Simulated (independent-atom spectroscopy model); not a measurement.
X-ray reflectivity of ZrN / ZnO / Si

Simulated: specular X-ray reflectivity by Parratt recursion with Névot-Croce roughness and Henke factors; no beam divergence or background; θ is the grazing angle of incidence, not 2θ. Photon energy 8047.8 eV; layers from the top.

| layer | density (g/cm³) | thickness (nm) | roughness of its top (nm) |
| --- | --- | --- | --- |
| ZrN | 6.18 | 3.57 | 0.74 |
| ZnO | 4.95 | 13.1 | 0.28 |
| Si | 2.33 | substrate | 0.45 |

```
θ (°)  log₁₀ R
  0.1    -0.01
 0.15    -0.02
  0.2    -0.03
 0.25    -0.06
  0.3    -0.18
 0.35    -0.64
  0.4    -1.64
 0.45    -1.33
  0.5    -1.39
 0.55    -1.78
  0.6    -2.35
 0.65    -2.28
  0.7    -2.15
 0.75    -2.28
  0.8    -2.67
 0.85    -3.25
  0.9    -3.18
 0.95    -2.99
    1    -3.09
 1.05    -3.49
  1.1    -4.44
 1.15    -4.36
  1.2    -3.92
 1.25    -3.97
  1.3    -4.46
 1.35    -6.21
  1.4    -4.68
 1.45    -4.36
  1.5    -4.46
 1.55    -5.01
  1.6    -6.05
 1.65    -4.90
  1.7    -4.59
 1.75    -4.62
  1.8    -4.93
 1.85    -5.66
  1.9    -5.75
 1.95    -5.20
    2    -5.05
 2.05    -5.17
```

The reflectivity stays below one half from 0.35° on. Away from its ends the grid shows 7 minima deeper than 0.02 in log₁₀ R, and log₁₀ R is -5.2 at 2.05°.
